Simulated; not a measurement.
Input:

Input:
```yaml
crystal:
  lattice:
    - [0.0, 2.8371583856, 2.8371583856]
    - [2.8371583856, 0.0, 2.8371583856]
    - [2.8371583856, 2.8371583856, 0.0]
  atoms:
    - { symbol: Ag, position: [0.5, 0.5, 0.5] }
    - { symbol: Br, position: [0.0, 0.0, 0.0] }
kpoints:
  mp_grid: { grid: [8, 8, 8] }
basis: { xc_grid: 2 }
hamiltonian:
  xc: pbesol
  pseudopotentials: { kind: paw }
scf:
  occupations: { method: gaussian, width: 0.01 }
relax:
  f_tol: 0.002
  max_steps: 60
  cell: { stress_tol: 0.008 }
output: { eigenvalues: true }
```

Output (shortened):

```
Pseudopotential: Ag, paw, valence charge 19
Pseudopotential: Br, paw, valence charge 7
Functional definition: PBEsol
Crystal: 2 atoms, lattice volume = 45.675 Å³
Basis set: ecut = 420 eV, 893 PW (Γ), exchange–correlation on 54×54×54 points (8 copies of the dense FFT grid, shifted against one another)
Bands: 17, of which v1, the nominal top of the filled ones, is band 13 counted from 1 (12 counted from 0)
Symmetry: 48 space group operations
Space group: Fm-3m (ITA 225), of the structure as read, at distance tolerance 3.6e-5 Å
k-points: 29 of 512
SCF iter   1: F=—  HF=-10259.254721 eV  |F-HF|=—  |Δ(HF+E_count)|=         —  Δρ=6.08e-3  dr2=1.68e-2  ethr=1.77e-3  ⟨swp⟩=5.1  Hψ=2440  notcnv=0
preconditioner: auto → none
SCF iter   2: F=—  HF=-10259.251650 eV  |F-HF|=—  |Δ(HF+E_count)|=   3.07e-3  Δρ=2.42e-3  dr2=1.86e-3  ethr=6.46e-5  ⟨swp⟩=2.8  Hψ=1172  notcnv=0
SCF iter   3: F=—  HF=-10259.251183 eV  |F-HF|=—  |Δ(HF+E_count)|=   4.67e-4  Δρ=8.43e-4  dr2=2.31e-4  ethr=7.17e-6  ⟨swp⟩=2.5  Hψ=946  notcnv=0
SCF iter   4: F=—  HF=-10259.251148 eV  |F-HF|=—  |Δ(HF+E_count)|=   3.52e-5  Δρ=3.40e-4  dr2=2.70e-5  ethr=8.88e-7  ⟨swp⟩=2.3  Hψ=661  notcnv=0
SCF iter   5: F=—  HF=-10259.251160 eV  |F-HF|=—  |Δ(HF+E_count)|=   1.21e-5  Δρ=3.85e-5  dr2=3.39e-7  ethr=1.04e-7  ⟨swp⟩=1.8  Hψ=603  notcnv=0
SCF iter   6: F=-10259.251160 eV  HF=-10259.251160 eV  |F-HF|=9.90e-10  |Δ(HF+E_count)|=   1.38e-7  Δρ=3.25e-6  dr2=4.18e-9  ethr=3.85e-10  ⟨swp⟩=6.0  Hψ=2324  notcnv=0
SCF 1 converged in 6 iterations: F = -10259.251160 eV  dr2 = 4.18e-9
relax step   1: F+E_penalty+E_count = -10259.25116044 eV  Δ(F+E_penalty+E_count) = +0.000e0 eV  max|allowed force component| = 0.0 eV/Å  Δτ_max = 0.0000 Å  P = -0.003 GPa  Ω = 45.675 Å³  (6 SCF iters, dr2 threshold 1.00e-7 eV, accepted)
Crystal: 2 atoms, lattice volume = 45.675 Å³
iter 1 solved again at ethr=4.06e-8 eV; its pass at ethr=3.10e-3 eV (dr2=1.06e-5 eV) is discarded
SCF iter   1: F=—  HF=-10259.251139 eV  |F-HF|=—  |Δ(HF+E_count)|=         —  Δρ=3.25e-6  dr2=4.22e-9  ethr=4.06e-8  ⟨swp⟩=4.2  Hψ=4203  notcnv=0
preconditioner: auto → none
SCF iter   2: F=—  HF=-10259.251160 eV  |F-HF|=—  |Δ(HF+E_count)|=   2.15e-5  Δρ=1.75e-6  dr2=8.51e-10  ethr=1.62e-11  ⟨swp⟩=3.1  Hψ=1096  notcnv=0
SCF iter   3: F=—  HF=-10259.251160 eV  |F-HF|=—  |Δ(HF+E_count)|=  8.55e-11  Δρ=8.56e-7  dr2=1.91e-10  ethr=3.27e-12  ⟨swp⟩=2.6  Hψ=792  notcnv=0
SCF iter   4: F=—  HF=-10259.251160 eV  |F-HF|=—  |Δ(HF+E_count)|=  1.09e-10  Δρ=3.68e-7  dr2=4.40e-11  ethr=7.33e-13 (applied; sched 1.00e-12)  ⟨swp⟩=2.0  Hψ=722  notcnv=0
SCF iter   5: F=—  HF=-10259.251160 eV  |F-HF|=—  |Δ(HF+E_count)|=  2.55e-11  Δρ=8.02e-8  dr2=1.88e-12  ethr=1.69e-13 (applied; sched 1.00e-12)  ⟨swp⟩=2.7  Hψ=765  notcnv=0
SCF iter   6: F=-10259.251160 eV  HF=-10259.251160 eV  |F-HF|=0.00e0  |Δ(HF+E_count)|=    0.00e0  Δρ=1.33e-8  dr2=3.81e-14  ethr=1.00e-12  ⟨swp⟩=5.0  Hψ=1835  notcnv=0
SCF 2 converged in 6 iterations: F = -10259.251160 eV  dr2 = 3.81e-14
relax step   2: F+E_penalty+E_count = -10259.25116044 eV  Δ(F+E_penalty+E_count) = -1.579e-9 eV  max|allowed force component| = 0.0 eV/Å  Δτ_max = 0.0000 Å  P = -0.003 GPa  Ω = 45.675 Å³  stress off target by 2.95e-3 GPa  SCF on the basis re-selected at this …
basis re-selected at this cell: Δ(F+E_penalty+E_count) = -1.579e-9 eV, ΔP = +0.000 GPa vs the last step
the relaxation is at rest under the 48 symmetry operations that the run kept from its start: a minimum is not shown …
SCF converged after 6 iterations
Stability not checked: this state was not tested for a lower state beside it, because too few of the mixer's solves of this state at the end of the SCF gave a …
Free energy (F): -10259.251160 eV
Harris-Foulkes:  -10259.251160 eV  (|F-HF|=0.00e0)
Internal energy: -10259.251160 eV  (E = F + TS)
E sigma→0 (E₀):  -10259.251160 eV
Fermi energy:    8.927542 eV
--- Per-component energies (eV) ---
  E_band       = -353.395247
  E_kinetic    = 661.508640
  E_local      = -3273.683327  (includes V_loc(G=0)·N_el)
  E_nonlocal   = 156.714335
  E_hartree    = 1432.893541
  E_xc         = -443.302126
  E_vxc        = -335.756909  (∫ρ·V_xc dr)
  E_paw        = -6040.834444  (= ΣΔE_a)
  E_vpaw       = -427.965382  (= ΣTr[D̂ρ^β])
  E_aug_tail   = 0.000306  (compensation charges beyond the density's cutoff)
  E_ewald      = -2752.963096
  E_core_change = 0.415009  (= ΣΔE_core)
  E_smearing   =  0.000000  (= −TS)
  E_closure    =  0.000000  (closes the sum)
  Σ components = -10259.251160   (vs F -10259.251160, Δ=0.00e0)
  [band-id]    e_kinetic+e_local+e_nonlocal+2·e_hartree+e_vxc+e_vpaw+e_augmentation_tail = -353.395254   (vs E_band -353.395247, Δ=-6.57e-6)
--- Forces (eV/Å), atoms counted from 1 ---
  atom   1  Ag     0.00000000     0.00000000     0.00000000
  atom   2  Br     0.00000000     0.00000000     0.00000000
  max |Σ_I F_I| component: 0.0 eV/Å
--- Stress (GPa, compression-positive) ---
       -0.002946       0.000000       0.000000
        0.000000      -0.002946       0.000000
        0.000000       0.000000      -0.002946
  P = ⅓ Tr σ = -0.0029 GPa (-0.029 kbar)
--- Band table (eV; the first three rows and the last of 29) ---
  k-point 0: bands = ["-81.4890", "-45.0415", "-45.0415", "-45.0415", "-6.6712", "5.7010", "5.7010", "5.7015", "5.7015", "5.7015", "6.6011", "6.6011", "6.6011", "9.1764", "18.4909", "18.4909", "18.4909"]
  k-point 1: bands = ["-81.4890", "-45.0418", "-45.0416", "-45.0416", "-6.6031", "5.2751", "5.2751", "5.3079", "5.7494", "5.7494", "6.2381", "7.1031", "7.1031", "10.0751", "17.0851", "18.1281", "18.1281"]
  k-point 2: bands = ["-81.4890", "-45.0425", "-45.0417", "-45.0417", "-6.4307", "4.2291", "4.7300", "4.7300", "5.8683", "5.8683", "6.2170", "7.8478", "7.8478", "11.4541", "15.6981", "16.7830", "16.7830"]
  k-point 28: bands = ["-81.4889", "-45.0429", "-45.0429", "-45.0423", "-6.0977", "4.1971", "4.4253", "4.4253", "6.1614", "6.1801", "6.2480", "6.2480", "7.0080", "12.4306", "15.6870", "16.2077", "16.2077"]
--- Relaxed structure (1 steps of the walk, 1 accepted, 1 SCFs on fresh bases) ---
  F+E_penalty+E_count = -10259.25116044 eV   max|allowed force component| = 0.0 eV/Å   (the final SCF, on the basis selected at the relaxed cell)
  cell:  # Å, volume = 45.6752 Å³
    - [0.0, 2.8371583856, 2.8371583856]
    - [2.8371583856, 0.0, 2.8371583856]
    - [2.8371583856, 2.8371583856, 0.0]
  atoms:
    - { symbol: Ag, position: [0.5, 0.5, 0.5] }
    - { symbol: Br, position: [0.0, 0.0, 0.0] }
```

Cost: very roughly 4 core-seconds on shared cores.

The PBEsol relaxation kept the symmetry of its start. The run is not spin-polarised. Scalar-relativistic: spin–orbit coupling is off unless named, which matters more the heavier the elements.

Potentials: the later of the program's two PAW sets.

The program is a plane-wave DFT code.
